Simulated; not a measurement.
TeMo:
```
CELL_PARAMETERS angstrom
      0.00000     2.74429     2.74429
      2.74429     0.00000     2.74429
      2.74429     2.74429     0.00000
ATOMIC_POSITIONS crystal
  Mo 0.00000 0.00000 0.00000
  Te 0.50000 0.50000 0.50000
```

Relaxed with PBEsol. Special points in fractions of this cell's reciprocal vectors: Γ (0.000, 0.000, 0.000); X (0.500, 0.000, 0.500); U (0.625, 0.250, 0.625); K (0.375, 0.375, 0.750); L (0.500, 0.500, 0.500); W (0.500, 0.250, 0.750).

### Question
List the band energies nearest the Fermi level at these points for PBEsol with spin–orbit coupling (plane waves, PAW).

### Answer
In eV from the Fermi level; about four levels below and three above (degenerate sets whole), none deeper than 8.9 eV; points with the same levels are listed once.

| k | below | above |
|---|---|---|
| Γ | -0.65 -0.65 -0.65 -0.65 | 4.26 4.26 6.59 6.59 |
| X | -2.72 -2.72 -0.62 -0.62 | 0.38 0.38 0.50 0.50 |
| U | -4.04 -4.04 -1.44 -1.44 | 0.10 0.10 0.63 0.63 |
| L | -0.18 -0.18 -0.15 -0.15 | 0.43 0.43 2.73 2.73 |
| W | -0.33 -0.33 -0.18 -0.18 | 0.28 0.28 0.44 0.44 |

Space group Fm-3m (rock salt). The start of the workflow was typed in or built on a structure type; neither database checked (COD, Materials Project) lists it. Whether it is the stable phase at ambient conditions was not checked. The PBEsol relaxation kept the symmetry of its start. At this level the phase is mechanically unstable. No spin polarisation was allowed. Its formation energy is positive at this level, so the cell may be metastable or incomplete.

Potentials: the earlier of the program's two PAW sets. The files were generated under PBE; for other functionals the program regenerates the frozen cores, and for LDA and PBEsol the local potential too.
